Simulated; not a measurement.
CsCl:
```yaml
crystal:
  lattice:
    - [0.00000, 3.44904, 3.44904]
    - [3.44904, 0.00000, 3.44904]
    - [3.44904, 3.44904, 0.00000]
  atoms:
    - { symbol: Cs, position: [0.00000, 0.00000, 0.00000] }
    - { symbol: Cl, position: [0.50000, 0.50000, 0.50000] }
```

Relaxed with PBEsol. Special points in fractions of this cell's reciprocal vectors: Γ (0.000, 0.000, 0.000); X (0.500, 0.000, 0.500); U (0.625, 0.250, 0.625); K (0.375, 0.375, 0.750); L (0.500, 0.500, 0.500); W (0.500, 0.250, 0.750).

List the band energies nearest the valence-band maximum at these points for plane-wave PAW PBEsol.

In eV from the valence-band maximum; about four levels below and three above (degenerate sets whole), none deeper than 8.9 eV; points with the same levels are listed once.

```csv
k,below,above
Γ,-5.56 -5.56 -5.56 -0.06 -0.06 -0.06,4.89 6.95 6.95 6.95
X,-5.76 -5.76 -0.02 -0.02 0.00,5.35 7.39 8.94
U,-5.69 -0.32 -0.22 -0.03,6.10 7.93 8.15
L,-5.57 -5.57 -0.75 -0.45 -0.45,6.97 7.78 8.80 8.80
W,-5.58 -0.49 -0.03 -0.03,6.80 6.80 8.11
```

Space group Fm-3m (rock salt). The workflow started from a Materials Project entry (that database holds measured and hypothetical structures alike); the Crystallography Open Database files this formula in space group No. 225, but the cells were not matched. It is not the phase usual at ambient conditions (space group No. 221). The cell was relaxed with PBEsol under the symmetry of its start; its stability against distortions is not shown here. Scalar-relativistic: spin–orbit coupling is off unless named, which matters more the heavier the elements.

Potentials: the earlier of the program's two PAW sets. The files were generated under PBE; for other functionals the program regenerates the frozen cores, and for LDA and PBEsol the local potential too.
